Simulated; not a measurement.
Relaxed-ion elastic tensor of Ce (fcc (Cu type), space group No. 225) in GPa (Voigt order), r²SCAN in a plane-wave PAW code; density 9.19 g/cm³, 25.33 Å³ per atom.

```
68.1  29.6  29.6   0.0   0.0   0.0
29.6  68.1  29.6   0.0   0.0   0.0
29.6  29.6  68.1   0.0   0.0   0.0
 0.0   0.0   0.0  56.0   0.0   0.0
 0.0   0.0   0.0   0.0  56.0   0.0
 0.0   0.0   0.0   0.0   0.0  56.0
```

Q: Is the crystal mechanically stable?

A: Yes: the smallest eigenvalue of C is 38.4 GPa.

Q: Work out the Voigt, Reuss and Hill averages.

A: K_V = 42.4, K_R = 42.4, K_H = 42.4; G_V = 41.3, G_R = 31.7, G_H = 36.5 GPa.

Q: Give Young's modulus, Poisson's ratio, Pugh's ratio and the universal anisotropy index.

A: E = 9KG/(3K + G) = 85.1 GPa; ν = 0.17; K/G = 1.16 (brittle by the Pugh limit of 1.75); A_U = 5G_V/G_R + K_V/K_R − 6 = 1.51.

Q: Estimate the sound speeds and the Debye temperature.

A: v_l = √((K + 4G/3)/ρ) = 3150 m/s, v_t = √(G/ρ) = 1990 m/s, mean 2190 m/s; Θ = (h/k)(3n/4πV)^(1/3) v_m = 222 K.

Q: Give the Zener ratio and Young's modulus along [100], [110] and [111].

A: A = 2C44/(C11 − C12) = 2.91; 1/E = S11 − 2(S11 − S12 − S44/2)Γ with Γ = 0, 1/4, 1/3 gives 50.1, 87.6, 117 GPa.

Q: Solve the Christoffel equation for the three sound speeds along [100], [110], [111].

A: Eigenvalues of C_ijkl n_j n_l equal ρv². In km/s, slowest first: [100] 2.47, 2.47, 2.72; [110] 1.45, 2.47, 3.38; [111] 1.85, 1.85, 3.57.

Space group Fm-3m (fcc (Cu type)). The cell was relaxed with r²SCAN under the symmetry of its start. The workflow began spin-polarised and lost its moments. The volume lies over 15 % below that of the usual cell of this phase: another minimum, or an error of the functional. The 4f shell is in the valence. No Hubbard U is applied. As this level gives no gap, shear constants depend on the k-mesh and smearing (Fermi–Dirac, 0.1 eV here). On the denser mesh and wider smearing of the elastic run this cell carries a stress of 0.3 GPa. Spin–orbit coupling is left out wherever it is not named.

Potentials: the later of the program's two PAW sets.
